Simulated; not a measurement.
Q: Each is relaxed and computed with PBEsol in a plane-wave PAW code. Which is the only metal?
(A) AlGaP2, P-4m2 (Al on 1c, Ga on 1a, P on 2g)
(B) WO3, ReO3 type
(C) P2W, Cmc2_1 (P on 4a, P on 4a, W on 4a)
(D) InGaP2, R3m (In on 3a, Ga on 3a, P on 3a, P on 3a)

A: C, P2W, Cmc2_1 (P on 4a, P on 4a, W on 4a). P2W: metal; InGaP2: gap 0.66 eV (direct); WO3: gap 0.58 eV (indirect); AlGaP2: gap 1.46 eV (indirect). Standing as an ambient phase not checked: P2W, Cmc2_1 (P on 4a, P on 4a, W on 4a); InGaP2, R3m (In on 3a, Ga on 3a, P on 3a, P on 3a); WO3, ReO3 type; AlGaP2, P-4m2 (Al on 1c, Ga on 1a, P on 2g). Perhaps ordered models of mixed-site phases: InGaP2, R3m (In on 3a, Ga on 3a, P on 3a, P on 3a); AlGaP2, P-4m2 (Al on 1c, Ga on 1a, P on 2g). All cells were relaxed under the symmetry of their starts (and spin orders); stability against distortions was not tested throughout. Rows with no word on spin ran without spin polarisation. Scalar-relativistic: spin–orbit coupling is off unless named, which matters more the heavier the elements.

Potentials: the later of the program's two PAW sets.
